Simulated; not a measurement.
Input file of a DFT run on ThP3 with the program:

```yaml
crystal:
  lattice:
    - [4.3492622169, 0.0, 0.0]
    - [0.0, 4.3492622169, 0.0]
    - [0.0, 0.0, 4.3492622169]
  atoms:
    - { symbol: Th, position: [0.0, 0.0, 0.0] }
    - { symbol: P, position: [0.0, 0.5, 0.5] }
    - { symbol: P, position: [0.5, 0.5, 0.0] }
    - { symbol: P, position: [0.5, 0.0, 0.5] }
basis:
  ecutwfc: 420
  ecutrho_ratio: 4
kpoints:
  mp_grid: { grid: [8, 8, 8] }
hamiltonian:
  xc: pbesol
scf:
  occupations: { method: gaussian, width: 0.05 }
output:
  forces: true
  stress: true
  eigenvalues: true
```

The structure was built from a prototype; whether the compound forms in it isn't claimed.

Problem. What will the run give?

Solution. Pressure -12.2 GPa, gap on the mesh zero (metallic) (PBEsol, scalar-relativistic).

What the program printed, in part:

```
Pseudopotentials: kind: paw
Pseudopotential: Th, paw, valence charge 12, recommended cutoff 420 eV (normal), Th.paw
Pseudopotential: P, paw, valence charge 5, recommended cutoff 420 eV (normal), P.paw
Crystal: 4 atoms, lattice volume = 82.271 Å³
Basis set: ecut = 420 eV, 1575 PW (Γ), exchange–correlation on 60×60×60 points (8 copies of the dense FFT grid, shifted against one another)
Bands: 18, of which v1, the nominal top of the filled ones, is band 14 counted from 1 (13 counted from 0)
Symmetry: 48 space group operations
Space group: Pm-3m (ITA 221), of the structure as read, at distance tolerance 4.3e-5 Å
k-points: 35 of 512
Initial density: superposition of atomic densities (neutral atoms: chi_scale 0, normalization atom), corrected by the library's trained network
Initial wavefunctions: pseudopotential atomic-orbital guess
Functional: x = pbesol(κ = 0.804, μ = 0.12346), c = pbesol(β = 0.046)
```

```
SCF iter   1: F=—  HF=-15278.596384 eV  |F-HF|=—  |Δ(HF+E_count)|=         —  Δρ=6.01e-3  dr2=5.09e-2
SCF iter   2: F=—  HF=-15278.587291 eV  |F-HF|=—  |Δ(HF+E_count)|=   9.09e-3  Δρ=2.99e-3  dr2=9.25e-3
SCF iter   3: F=—  HF=-15278.586003 eV  |F-HF|=—  |Δ(HF+E_count)|=   1.29e-3  Δρ=6.80e-4  dr2=4.15e-4
SCF iter   4: F=—  HF=-15278.585947 eV  |F-HF|=—  |Δ(HF+E_count)|=   5.58e-5  Δρ=1.00e-4  dr2=7.10e-6
SCF iter   5: F=—  HF=-15278.585948 eV  |F-HF|=—  |Δ(HF+E_count)|=   9.49e-7  Δρ=1.65e-5  dr2=2.49e-7
SCF iter   6: F=-15278.585948 eV  HF=-15278.585948 eV  |F-HF|=4.49e-9  |Δ(HF+E_count)|=   7.24e-9  Δρ=3.33e-6  dr2=1.19e-8
```

```
SCF 1 converged in 6 iterations: F = -15278.585948 eV  dr2 = 1.19e-8
SCF converged after 6 iterations
Free energy (F): -15278.585948 eV
E sigma→0 (E₀):  -15278.584004 eV
Entropy (-TS):   -0.003889 eV (-0.972 meV/atom)
Fermi energy:    11.284685 eV
--- Forces (eV/Å), atoms counted from 1 ---
  atom   1  Th     0.00000000     0.00000000     0.00000000
  atom   2  P      0.00000000     0.00000000     0.00000000
  atom   3  P      0.00000000     0.00000000     0.00000000
  atom   4  P      0.00000000     0.00000000     0.00000000
--- Stress (GPa, compression-positive) ---
      -12.168621       0.000000       0.000000
        0.000000     -12.168621       0.000000
        0.000000       0.000000     -12.168621
  P = ⅓ Tr σ = -12.1686 GPa (-121.686 kbar)
```

Total energies depend on the potentials used, so only differences within one code and one set of settings carry meaning.

Spin–orbit coupling, which matters for such heavy elements, is left out. The cell is a metal with an odd number of electrons, and spin polarisation wasn't tried.

Timing: of two timed runs behind this (PBEsol single point; inputs of 4 atoms), the shorter took 0.79 s of wall time and the longer 3 s, on 4 threads of Arm Neoverse V2. Launch command: `dft run input.yaml --threads 4 --pin off --max-ram 4096MiB --backend cpu --events-out ev --progress --plain --runs-dir out`. The hosts were shared, so the times are rough. The program was a development build.
